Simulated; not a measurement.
## Is this LuGa₃As stable against decomposition?

The calculation used DFT PBE, scalar-relativistic, plane waves, PAW. Settings: cutoff 420 eV, Γ-centred meshes spaced at most about 0.3 Å⁻¹, and about 0.25 Å⁻¹ or finer for metals (2π included), Gaussian smearing. No spin polarisation.

The zero of energy is the elements' standard structures at the same level; no fitted shifts are applied.

These are static total energies at zero pressure. The reference form of As is held partly by dispersion forces, which this level lacks.


The candidate was reached from: ZnNi3C type (Pm-3m).

```xyz
5
Lattice="4.9436 0.0000 0.0000 0.0000 4.9436 0.0000 0.0000 0.0000 4.9436" Properties=species:S:1:pos:R:3 pbc="T T T"
Lu    0.0000    0.0000    0.0000
Ga    0.0000    2.4718    2.4718
Ga    2.4718    2.4718    0.0000
Ga    2.4718    0.0000    2.4718
As    2.4718    2.4718    2.4718
```

The lowest competing mixture at this composition:

```
phase      space group             source  share of atoms  ΔE_f (eV/atom)
   Ga                -            element          0.6000         -0.0013
 LuAs  Fm-3m (No. 225)  Materials Project          0.4000          -1.435
```

The lowest database cell of Ga (-0.0013) lies slightly below the reference, hence the non-zero entry.

Task: What are the hull's energy here, the candidate's formation energy and its margin?

Result: The hull lies at -0.575 eV/atom, the weighted sum of the last column. The candidate has 0.267 eV/atom, which is at least 0.84 eV/atom above it. The candidate matches no cell in the subsets of the Crystallography Open Database and the Materials Project at hand. A phase this far over the hull is unlikely to be made. It has the antiperovskite type.
